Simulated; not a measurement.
```yaml
crystal:
  lattice:
    - [1.8965860957, -5.5849019388, 0.0]
    - [1.8965860957, 5.5849019388, 0.0]
    - [0.0, 0.0, 4.332834676]
  atoms:
    - { symbol: Th, position: [0.8717074981, 0.1282925019, 0.25] }
    - { symbol: Th, position: [0.1282925019, 0.8717074981, 0.75] }
    - { symbol: P, position: [0.6136391744, 0.3863608256, 0.25] }
    - { symbol: P, position: [0.3863608256, 0.6136391744, 0.75] }
basis:
  ecutwfc: 420
  ecutrho_ratio: 4
kpoints:
  mp_grid: { grid: [6, 6, 4] }
hamiltonian:
  xc: pbesol
scf:
  occupations: { method: gaussian, width: 0.05 }
output:
  forces: true
  stress: true
  eigenvalues: true
relax:
  f_tol: 0.04
  max_steps: 40
  cell: { stress_tol: 0.4, fix: [volume] }
```

**Question.** What does this input ask for?

**Answer.** It asks for a relaxation of cell shape and atoms at fixed volume of ThP with PBEsol (scalar-relativistic), a cutoff of 420 eV (density cutoff 4 times that), a Γ-centred 6×6×4 mesh and Gaussian smearing of 0.05 eV, without spin polarisation. Stop at forces under 0.04 eV/Å and stress under 0.4 GPa, or after 40 steps. Forces, stress and eigenvalues are wanted.

**Question.** How large is the problem?

**Answer.** 34 valence electrons, 1819 plane waves at Γ (in the final cell), 8 symmetry operations and 39 irreducible k-points; it took 40 SCF iterations in all.

Launched as:
```sh
dft run input.yaml --threads 4 --pin off --max-ram 4096MiB --backend cpu --events-out ev --progress --plain --runs-dir out
```

**Question.** About how long does the run take on 4 threads of Arm Neoverse V2, with other jobs on the host, and how much memory does it need?

**Answer.** About 11 s, with a peak of 0.46 GiB.

The start was a prototype's sites filled with these elements. The Crystallography Open Database lists the compound in space group Fm-3m (rock salt), so this is a trial structure.
